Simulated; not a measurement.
Ge:
```
Ge
1.0
    2.71829     0.00000     0.00000
   -1.35914     2.35411     0.00000
    0.00000     0.00000    26.00000
Ge
1
Direct
  0.00000   0.00000   0.50000
```
The layer is periodic in x and y and isolated along z.

Relaxed with r²SCAN+D4.

Q: All from r²SCAN+D4 in a plane-wave PAW code, unless another level is named. Give the electronic character.

A: metallic.

Q: Give the work function.

A: 4.6 to 4.7 eV, depending on the k-mesh (4.59 eV at 30×30, 4.66 eV at 42×42).

Q: Give the gap with spin–orbit coupling.

A: none.

Space group P6/mmm (flat triangular-type). The layer was typed in or built on a layer type; whether it exists free-standing was not checked. It is flat by the symmetry kept. The r²SCAN+D4 relaxation kept the symmetry of its start; whether a distortion lowers the energy is not shown. Scalar-relativistic: spin–orbit coupling is off unless named, which matters more the heavier the elements.

Potentials: the later of the program's two PAW sets.
